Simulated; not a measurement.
A run. Input:

Input:
```yaml
crystal:
  lattice:
    - [4.1580910101, 0.0, 0.0]
    - [0.0, 4.1580910101, 0.0]
    - [0.0, 0.0, 4.1580910101]
  atoms:
    - { symbol: Ba, position: [0.0, 0.0, 0.0] }
    - { symbol: Hf, position: [0.5, 0.5, 0.5] }
    - { symbol: O, position: [0.0, 0.5, 0.5] }
    - { symbol: O, position: [0.5, 0.5, 0.0] }
    - { symbol: O, position: [0.5, 0.0, 0.5] }
kpoints:
  mp_grid: { grid: [6, 6, 6] }
  band_path:
    path:
      - [[0.0, 0.0, 0.0], [0.0, 0.5, 0.0], [0.5, 0.5, 0.0], [0.0, 0.0, 0.0], [0.5, 0.5, 0.5], [0.0, 0.5, 0.0]]  # Γ-X-M-Γ-R-X
      - [[0.5, 0.5, 0.5], [0.5, 0.5, 0.0]]  # R-M
      - [VBM, CBM]
    npoints: 12
basis: { ecutwfc: 600, xc_grid: 2 }
hamiltonian:
  xc: pbesol
  pseudopotentials: { paw: { folder: ./paw }, kind: paw_fr }
magnetization: { noncollinear: true, spin_orbit: true }
scf:
  n_extra_bands: 12
  convergence: { dr2_threshold: 0.0000000001 }
  occupations: { method: gaussian, width: 0.01 }
checkpoint: { write: soc.run }
output: { eigenvalues: true }
```

Output (shortened):

```
Pseudopotential: Ba, paw, valence charge 10
Pseudopotential: Hf, paw, valence charge 26
Pseudopotential: O, paw, valence charge 6
Functional definition: PBEsol
non-collinear run that drives no moment, with spin-orbit …
Crystal: 5 atoms, lattice volume = 71.892 Å³
Basis set: ecut = 600 eV, 2373 PW (Γ), exchange–correlation on 72×72×72 points (8 copies of the dense FFT grid, shifted against one another)
Bands: 66, of which v1, the nominal top of the filled ones, is band 54 counted from 1 (53 counted from 0)
Symmetry: 48 space group operations + 48 with time reversal
k-points: 20 of 216
Projection manifold: j_resolved (fully-relativistic pseudo-atomic orbitals)
SCF iter   1: F=—  HF=-23177.485516 eV  |F-HF|=—  |Δ(HF+E_count)|=         —  Δρ=9.07e-2  dr2=4.53e0  dr2_m=0.00e0 (ungated)  ethr=3.10e-3  |M|=0.00e0 ∫|m|=0.00e0 μB  |m|>n=0.0e0 m-floor=0.0e0 τ_xc=0.0e0  β_m=0.30  ⟨swp⟩=9.2  Hψ=3363  notcnv=0  defer=4
preconditioner: auto → Resta (q_TF=auto, 2.601 Å⁻¹)
spin=Noncollinear: Resta preconditioning applied to the charge; magnetization (m_x, m_y, m_z) channels mix plain (no charge-response kernel on spin).
SCF iter   2: F=—  HF=-23176.597180 eV  |F-HF|=—  |Δ(HF+E_count)|=   8.88e-1  Δρ=4.11e-2  dr2=8.96e-1  dr2_m=0.00e0 (ungated)  ethr=3.10e-3  |M|=0.00e0 ∫|m|=0.00e0 μB  |m|>n=0.0e0 m-floor=0.0e0 τ_xc=0.0e0  β_m=0.39  ⟨swp⟩=3.5  Hψ=1380  notcnv=0  defer=104
SCF iter   3: F=—  HF=-23176.467887 eV  |F-HF|=—  |Δ(HF+E_count)|=   1.29e-1  Δρ=2.04e-2  dr2=2.40e-1  dr2_m=0.00e0 (ungated)  ethr=1.66e-3  |M|=0.00e0 ∫|m|=0.00e0 μB  |m|>n=0.0e0 m-floor=0.0e0 τ_xc=0.0e0  β_m=0.60  ⟨swp⟩=2.1  Hψ=886  notcnv=0  defer=104
SCF iter   4: F=—  HF=-23176.455515 eV  |F-HF|=—  |Δ(HF+E_count)|=   1.24e-2  Δρ=5.46e-3  dr2=1.39e-2  dr2_m=0.00e0 (ungated)  ethr=4.45e-4  |M|=0.00e0 ∫|m|=0.00e0 μB  |m|>n=0.0e0 m-floor=0.0e0 τ_xc=0.0e0  β_m=0.60  ⟨swp⟩=2.2  Hψ=1223  notcnv=0  defer=104
SCF iter   5: F=—  HF=-23176.455954 eV  |F-HF|=—  |Δ(HF+E_count)|=   4.38e-4  Δρ=2.31e-3  dr2=3.10e-3  dr2_m=0.00e0 (ungated)  ethr=2.58e-5  |M|=0.00e0 ∫|m|=0.00e0 μB  |m|>n=0.0e0 m-floor=0.0e0 τ_xc=0.0e0  β_m=0.73  ⟨swp⟩=2.5  Hψ=1108  notcnv=0  defer=104
SCF iter   6: F=—  HF=-23176.456699 eV  |F-HF|=—  |Δ(HF+E_count)|=   7.46e-4  Δρ=5.39e-4  dr2=2.07e-4  dr2_m=0.00e0 (ungated)  ethr=5.74e-6  |M|=0.00e0 ∫|m|=0.00e0 μB  |m|>n=0.0e0 m-floor=0.0e0 τ_xc=0.0e0  β_m=0.82  ⟨swp⟩=2.5  Hψ=1109  notcnv=0  defer=104
SCF iter   7: F=—  HF=-23176.456797 eV  |F-HF|=—  |Δ(HF+E_count)|=   9.73e-5  Δρ=1.67e-4  dr2=1.87e-5  dr2_m=0.00e0 (ungated)  ethr=3.84e-7  |M|=0.00e0 ∫|m|=0.00e0 μB  |m|>n=0.0e0 m-floor=0.0e0 τ_xc=0.0e0  β_m=0.91  ⟨swp⟩=2.0  Hψ=1057  notcnv=0  defer=104
SCF iter   8: F=—  HF=-23176.456815 eV  |F-HF|=—  |Δ(HF+E_count)|=   1.81e-5  Δρ=2.58e-5  dr2=5.13e-7  dr2_m=0.00e0 (ungated)  ethr=3.46e-8  |M|=0.00e0 ∫|m|=0.00e0 μB  |m|>n=0.0e0 m-floor=0.0e0 τ_xc=0.0e0  β_m=0.95  ⟨swp⟩=2.0  Hψ=960  notcnv=0  defer=104
SCF iter  11: F=-23176.456862 eV  HF=-23176.456862 eV  |F-HF|=4.73e-11  |Δ(HF+E_count)|=  3.46e-10  Δρ=3.07e-7  dr2=5.67e-11  dr2_m=0.00e0 (ungated)  ethr=1.00e-12  |M|=0.00e0 ∫|m|=0.00e0 μB  |m|>n=0.0e0 m-floor=0.0e0 τ_xc=0.0e0  ⟨swp⟩=11.6  Hψ=2551  notcnv=0
SCF 1 converged in 11 iterations: F = -23176.456862 eV  dr2 = 5.67e-11
NSCF: frozen V_eff on 20 k-points
NSCF: frozen V_eff on 20 k-points
NSCF: frozen V_eff on 20 k-points
NSCF: frozen V_eff on 20 k-points
NSCF: frozen V_eff on 3 k-points
NSCF: frozen V_eff on 6 k-points
NSCF: frozen V_eff on 6 k-points
NSCF: frozen V_eff on 6 k-points
NSCF: frozen V_eff on 6 k-points
NSCF: frozen V_eff on 3 k-points
NSCF: frozen V_eff on 87 k-points
SCF converged after 11 iterations
Magnetization: |M| = 0.0000 μB,  M = (+0.0000, +0.0000, +0.0000) μB
Absolute magnetization: 0.0000 μB (∫|m|)
  site 0: m = (+0.0000, +0.0000, +0.0000) μB, |m| = 0.0000 μB  (R = 1.21 Å)
  site 1: m = (+0.0000, +0.0000, +0.0000) μB, |m| = 0.0000 μB  (R = 0.86 Å)
  site 2: m = (+0.0000, +0.0000, +0.0000) μB, |m| = 0.0000 μB  (R = 0.86 Å)
  site 3: m = (+0.0000, +0.0000, +0.0000) μB, |m| = 0.0000 μB  (R = 0.86 Å)
  site 4: m = (+0.0000, +0.0000, +0.0000) μB, |m| = 0.0000 μB  (R = 0.86 Å)
Free energy (F): -23176.456862 eV
Harris-Foulkes:  -23176.456862 eV  (|F-HF|=4.73e-11)
Internal energy: -23176.456862 eV  (E = F + TS)
E sigma→0 (E₀):  -23176.456862 eV
Fermi energy:    12.773912 eV
--- Per-component energies (eV) ---
  E_band       = -69.978845
  E_kinetic    = 1069.990631
  E_local      = -9266.084912  (includes V_loc(G=0)·N_el)
  E_nonlocal   = 330.987140
  E_hartree    = 4352.259802
  E_xc         = -674.289967
  E_vxc        = -656.407209  (∫ρ·V_xc dr)
  E_paw        = -13189.365804  (= ΣΔE_a)
  E_vpaw       = -252.984622  (= ΣTr[D̂ρ^β])
  E_aug_tail   = 0.000573  (compensation charges beyond the density's cutoff)
  E_ewald      = -5801.466486
  E_core_change = 1.512162  (= ΣΔE_core)
  E_smearing   =  0.000000  (= −TS)
  E_closure    =  0.000000  (closes the sum)
  Σ components = -23176.456862   (vs F -23176.456862, Δ=0.00e0)
  [band-id]    e_kinetic+e_local+e_nonlocal+2·e_hartree+e_vxc+e_vpaw+e_augmentation_tail = -69.978795   (vs E_band -69.978845, Δ=4.98e-5)
--- Band table (eV; the first three rows and the last of 20) ---
  k-point 0: bands = ["-48.5858", "-48.5858", "-23.0111", "-23.0111", "-15.3891", "-15.3891", "-15.3891", "-15.3891", "-13.9489", "-13.9489", "-5.5559", "-5.5559", "-5.0226", "-5.0226", "-5.0226", "-5.0226", "-0.5227", "-0.5227", "0.5891", "0.5891", "0.5891", …
  k-point 1: bands = ["-48.5857", "-48.5857", "-23.0146", "-23.0146", "-15.4311", "-15.4311", "-15.3874", "-15.3874", "-13.9241", "-13.9241", "-5.5461", "-5.5461", "-5.0165", "-5.0165", "-4.8916", "-4.8916", "-0.4864", "-0.4864", "0.5907", "0.5907", "0.6007", …
  k-point 2: bands = ["-48.5856", "-48.5856", "-23.0216", "-23.0216", "-15.5108", "-15.5108", "-15.3840", "-15.3840", "-13.8762", "-13.8762", "-5.6279", "-5.6279", "-5.0044", "-5.0044", "-4.4955", "-4.4955", "-0.4163", "-0.4163", "0.5935", "0.5935", "0.6133", …
  k-point 19: bands = ["-48.5847", "-48.5847", "-23.0518", "-23.0518", "-15.5870", "-15.5870", "-15.5870", "-15.5870", "-13.7914", "-13.7914", "-4.6180", "-4.6180", "-4.1191", "-4.1191", "-4.1191", "-4.1191", "-0.9335", "-0.9335", "0.6196", "0.6196", …
```

Cost: very roughly 4 core-minutes on shared cores.

Space group Pm-3m (cubic perovskite). The cell was relaxed with PBEsol under the symmetry of its start. No spin polarisation was allowed.

Potentials: the earlier of the program's two PAW sets. The files were generated under PBE; for other functionals the program regenerates the frozen cores, and for LDA and PBEsol the local potential too.

The program is a plane-wave DFT code.
